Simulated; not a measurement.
**Cu$_{2}$HgGeSe$_{4}$: settings compared**

Launch command:

```bash
dft run input.yaml --threads 1 --pin off --max-ram 2560MiB --backend cpu --events-out ev --progress --plain --runs-dir out
```

Input:

```yaml
crystal:
  lattice:
    - [0.0, 5.672016, 0.0]
    - [5.672016, 0.0, 0.0]
    - [2.836008, 2.836008, -5.555389]
  atoms:
    - { symbol: Ge, position: [0.5, 0.5, 0.0] }
    - { symbol: Se, position: [0.3973, 0.3973, 0.7236] }
    - { symbol: Se, position: [0.6027, 0.1209, 0.2764] }
    - { symbol: Se, position: [0.8791, 0.8791, 0.7236] }
    - { symbol: Se, position: [0.1209, 0.6027, 0.2764] }
    - { symbol: Cu, position: [0.75, 0.25, 0.5] }
    - { symbol: Cu, position: [0.25, 0.75, 0.5] }
    - { symbol: Hg, position: [0.0, 0.0, 0.0] }
  symmetry: { tolerance: 0.0003 }
kpoints:
  mp_grid: { grid: [4, 4, 4], shift: [0, 0, 0] }
magnetization:
  spin_polarized: false
scf:
  occupations: { method: gaussian, width: 0.0906 }
hamiltonian:
  pseudopotentials: { kind: paw }
  xc: pbe
basis:
  ecutwfc: 420
output:
  forces: true
  stress: true
  eigenvalues: true
  write_density: true
  write_potential: true
  elf: true
  volumetric_format: npy
```

Origin of the cell: a known structure type with other elements, at an estimated volume, so it need not be a known compound.

Output of this run (shortened):

```
Pseudopotentials: kind: paw
Pseudopotential: Ge, paw, valence charge 14, recommended cutoff 420 eV (normal), Ge.paw
Pseudopotential: Se, paw, valence charge 16, recommended cutoff 420 eV (normal), Se.paw
Pseudopotential: Cu, paw, valence charge 19, recommended cutoff 420 eV (normal), Cu.paw
Pseudopotential: Hg, paw, valence charge 20, recommended cutoff 420 eV (normal), Hg.paw
Functional definition: PBE
  exchange = pbe_x(kappa = kappa, mu = beta*pi^2/3)
  correlation = pbe_c(beta = beta)
Crystal: 8 atoms, lattice volume = 178.727 Å³
Basis set: ecut = 420 eV, 3523 PW (Γ), exchange–correlation on 80×80×96 points (8 copies of the dense FFT grid, shifted against one another)
Bands: 82, of which v1, the nominal top of the filled ones, is band 68 counted from 1 (67 counted from 0)
Symmetry: 8 space group operations
[… 10 lines left out …]
Initial density: superposition of atomic densities (neutral atoms: chi_scale 0, normalization atom), corrected by the library's trained network
Functional: x = pbe(κ = 0.804, μ = 0.219515), c = pbe(β = 0.066725)
SCF iter   1: F=—  HF=-53236.730652 eV  Δρ=9.21e-4  dr2=1.37e-3  defer=27
SCF iter   2: F=—  HF=-53236.732089 eV  Δρ=5.73e-4  dr2=3.96e-4  defer=37
SCF iter   3: F=—  HF=-53236.732391 eV  Δρ=8.76e-4  dr2=8.99e-4  defer=37  recentre
SCF iter   4: F=—  HF=-53236.732222 eV  Δρ=1.44e-4  dr2=2.49e-5  defer=37
SCF iter   5: F=—  HF=-53236.732221 eV  Δρ=5.00e-5  dr2=4.67e-6  defer=37
SCF iter   6: F=—  HF=-53236.732226 eV  Δρ=1.64e-5  dr2=7.02e-7  defer=37
SCF iter   7: F=-53236.732227 eV  HF=-53236.732227 eV  Δρ=7.00e-6  dr2=9.76e-8
SCF 1 converged in 7 iterations: F = -53236.732227 eV  dr2 = 9.76e-8
SCF converged after 7 iterations
Free energy (F): -53236.732227 eV
Harris-Foulkes:  -53236.732227 eV  (|F-HF|=1.21e-7)
Internal energy: -53236.730310 eV  (E = F + TS)
E sigma→0 (E₀):  -53236.731268 eV
Entropy (-TS):   -0.001917 eV (-0.240 meV/atom)
Fermi energy:    9.710673 eV
--- Per-component energies (eV) ---
  E_band       = -3074.590360
  E_kinetic    = 1791.640874
  E_local      = -26233.163523  (includes V_loc(G=0)·N_el)
  E_nonlocal   = -1098.789179
  E_hartree    = 12107.693888
  E_xc         = -891.470483
  E_vxc        = -950.288339  (∫ρ·V_xc dr)
  E_paw        = -22945.238634  (= ΣΔE_a)
  E_vpaw       = -799.383745  (= ΣTr[D̂ρ^β])
  E_aug_tail   = -0.000446  (compensation charges beyond the density's cutoff)
  E_ewald      = -15967.402806
  E_smearing   = -0.001917  (= −TS)
  Σ components = -53236.732227   (vs F -53236.732227, Δ=0.00e0)
--- Forces (eV/Å), atoms counted from 1 ---
  atom   1  Ge    -0.000000     0.000000     0.000000
  atom   2  Se     0.491431     0.491431    -0.050361
  atom   3  Se     0.491431    -0.491431     0.050361
  atom   4  Se    -0.491431    -0.491431    -0.050361
  atom   5  Se    -0.491431     0.491431     0.050361
  atom   6  Cu    -0.000000    -0.000000     0.000000
  atom   7  Cu    -0.000000     0.000000     0.000000
  atom   8  Hg    -0.000000     0.000000     0.000000
  max |Σ_I F_I| component: 5.20e-17 eV/Å
--- Stress (GPa, compression-positive) ---
        5.382079       0.000000       0.000000
        0.000000       5.382079       0.000000
        0.000000       0.000000       4.914467
  P = ⅓ Tr σ = 5.2262 GPa (52.262 kbar)
```

The same input was run again with these changes:

1. `kpoints.mp_grid.shift` [0, 0, 0] → [0.5, 0.5, 0.5]; `hamiltonian.dispersion` default → d4; `scf.occupations.method` gaussian → methfessel_paxton; `scf.occupations.width` 0.0906 → 0.2
2. `basis.ecutrho_ratio` default → 12; `crystal.symmetry` { tolerance: 0.0003 } → { detect: false }
3. `hamiltonian.hubbard` default → { sites: [{ species: Cu, l: d, u_eff: 8.0 }], double_counting: fll }

| run | end | SCF iterations | P (GPa) | max force component (eV/Å) | moment (μB) | ΔE(σ→0) (meV/atom) |
| --- | --- | --- | --- | --- | --- | --- |
| base | converged | 7 | 5.23 | 0.491 | – | 0 |
| 1 | converged | 8 | 2.35 | 0.519 | – | – |
| 2 | converged | 7 | 5.23 | 0.491 | – | 0.01 |
| 3 | converged | 11 | 5.67 | 0.634 | – | – |

Energies are compared only where functional, datasets, charge and starting cell are the same.

Not properties of the system: run 1 (too coarse or loose: `scf.occupations.width` = 0.2).


Run 1: the k mesh keeps only part of the crystal's symmetry; wide smearing.

The base run took 7.1 s on 1 thread of AMD EPYC 9R45 96-Core Processor (Zen 5), on a shared host, peak memory 0.57 GiB, from the program's own first density.
